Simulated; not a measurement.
Here is the system:

TaC (rock salt) is sheared across one {100} plane: the third cell vector gains the shift, so faults repeat every 6.7 Å. The cut lies between planes 2.24 Å apart; the cell height is held.

```
CELL_PARAMETERS angstrom
      3.16491     0.00000     0.00000
      0.00000     3.16491     0.00000
      1.58245     1.58245     6.71379
ATOMIC_POSITIONS crystal
  C  0.00000 0.00000 0.83333
  C  0.33333 0.33333 0.16667
  C  0.66667 0.66667 0.50000
  Ta 0.50000 0.50000 0.83333
  Ta 0.83333 0.83333 0.16667
  Ta 0.16667 0.16667 0.50000
```

In-plane vectors a = (3.165, 0.000) Å, b = (0.000, 3.165) Å, area 10.02 Å². The shift is s times the vector a (length 3.165 Å), so s = 1 restores the start. The shift is rigid: no atom relaxes. γ = [E(shift) − E(0)] / area.

The numbers are results of PBE (plane waves to 420 eV, PAW, scalar-relativistic), not measurements. k mesh 13×13×13 (Γ-centred), Fermi-Dirac smearing 0.05 eV. Energies are extrapolated to zero smearing. With partly filled bands, the k mesh leaves noise in γ, roughly 0.02 J/m² as judged from a few cases. Faults lie only 6.7 Å apart, and holding the cell height and the atoms raises γ above its relaxed value. Spin-orbit coupling is left out, though Ta is heavy. TaC is run without spin polarisation. TaC was relaxed with its symmetry unable to fall. γ is measured from zero shift.

The scan covers s from 0.000 to 0.917 in 12 points.

Q: At which s is γ highest?

A: s = 0.500.

Q: Does γ have a local minimum between the ends of the line, and at which s?

A: No computed point is one.

Q: What is the highest γ among twelve even steps of s?

A: 4.02 J/m².

(The slope of γ gives the shear force per area between the displaced halves; near zero shift its curvature is an elastic stiffness.)
